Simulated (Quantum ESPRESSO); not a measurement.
```
TlCl
1.0
    0.00000     3.16536     3.16536
    3.16536     0.00000     3.16536
    3.16536     3.16536     0.00000
Cl Tl
1 1
Direct
  0.50000   0.50000   0.50000
  0.00000   0.00000   0.00000
```

Cell and atoms were relaxed with PBEsol from Materials Project entry mp-569639, within its symmetry.

Task: What does PBE (stringent potentials; Quantum ESPRESSO, PseudoDojo norm-conserving, 90 Ry, scalar-relativistic) give for the electronic structure near the Fermi level?

Result: The PBE gap is direct, 2.24 eV at L. Spin-orbit coupling is left out; with 6p states at a band edge it can lower the gap by many tenths of an eV, most of a small gap.

This is not the ordinary phase of the substance; no match was found in the copy of COD used, and its stability was not checked.
